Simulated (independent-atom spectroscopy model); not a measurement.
## ErAl₆Fe₆: ion backscattering

Material: ErAl₆Fe₆, density 6.056 g/cm³ (from a DFT-relaxed cell). Simulated ion backscattering from a thin film (Rutherford cross sections with L'Ecuyer screening, mean atomic weights, no energy loss or resonances); ideal resolution, and atoms about as light as the ion give no peak.

Conditions: 3 MeV ⁷Li ions, scattering angle 160°.

```
energy (keV)  assignment  relative intensity  kinematic factor  cross section (b/sr)
        1068          Al                19.5            0.3559                 0.204
        1838          Fe                86.3            0.6126                 0.900
        2549          Er               100.0            0.8497                  6.26
```

Problem. How do the shares of the listed intensity compare with the atomic fractions?

Solution. Er: 48.6 % of the intensity, 7.7 % of the atoms; Fe: 41.9 % of the intensity, 46.2 % of the atoms; Al: 9.5 % of the intensity, 46.2 % of the atoms. The Rutherford cross section grows roughly as Z².
